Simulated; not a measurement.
Wires are cut from relaxed bulk BAs (P6_3mc, not its usual structure, 13.89 Å³/atom, gap on the mesh 1.15 eV); atoms and period are relaxed, and energies count from that bulk. Caps count from half an H2 molecule.

Method: DFT PBE, scalar-relativistic, plane waves, PAW.

Cutoff 420 eV, Gaussian smearing of 0.05 eV, energies at zero smearing, symmetry of each start kept, no spin polarisation.

```
                                         start atoms k mesh excess energy (eV per host atom) line energy (eV/Å) period (Å) gap on the mesh (eV) highest filled level or Fermi level under vacuum (eV)
 [001] wire, 6 host atoms a period with H caps     16   1×1×6                             0.027               0.028       5.785                  4.62                                                   6.12
 [001] wire, 8 host atoms a period with H caps     20   1×1×6                             0.079               0.111       5.684                  4.20                                                   5.86
[001] wire, 12 host atoms a period with H caps     28   1×1×6                             0.054               0.114       5.684                  3.92                                                   5.68
```

Each run keeps its start's symmetry and one magnetic start, so lower states can exist.

Cost: 3 runs of about 18 core-minutes in all, on Arm Neoverse V1 (shared hosts).